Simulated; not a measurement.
**Li2GeH6: balancing the decomposition**

Method: DFT PBE, scalar-relativistic, plane waves, PAW. Settings: cutoff 420 eV, Γ-centred meshes spaced at most about 0.3 Å⁻¹, and about 0.25 Å⁻¹ or finer for metals (2π included), Gaussian smearing. No spin polarisation.

Energies over the elements count from the elements' standard structures at the same level (H₂ as a molecule), with no fitted energy shifts.

Temperature and zero-point effects are left out. With hydrogen, zero-point motion can shift formation energies by some tens of meV/atom.

A trial structure of Li2GeH6 (reached from: perovskite family, AX3 layers stacked AB; relaxed: space group P-3m1 (No. 164), a = 4.679 Å, c = 3.922 Å) has a formation energy of 0.116 eV/atom. At its composition the lowest mixture among the elements and 6 reference phases computed alike (others may be missing) consists of these:

```json
{"phase": "Ge (solid)", "source": "element", "ΔE_f (eV/atom)": "-0.003"}
{"phase": "H2 (gas)", "source": "element", "ΔE_f (eV/atom)": "0.000"}
{"phase": "LiH (Fm-3m)", "source": "textbook type", "ΔE_f (eV/atom)": "-0.417"}
```

The lowest database cell of Ge (-0.003) lies slightly below the reference, hence the non-zero entry.

Question: Write the balanced decomposition and find its energy per atom, per formula unit and per mole of formula units.

Answer: Balancing Li, Ge and H gives Li2GeH6 → Ge + 2 H2 + 2 LiH. The left side holds 9 atoms, and the products take 1/9 (Ge), 4/9 (H2) and 4/9 (LiH) of them. The mixture therefore lies at 1/9 × (-0.003) + 4/9 × (0.000) + 4/9 × (-0.417) = -0.186 eV/atom. The reaction energy is -0.186 − (0.116) = -0.302 eV/atom. Times 9 atoms that is -2.718 eV per Li2GeH6, and times 96.485 it is -262 kJ per mole of Li2GeH6. Decomposition is downhill, so the trial structure is unstable against this mixture. Entropy of the gas would favour the products further at finite temperature.
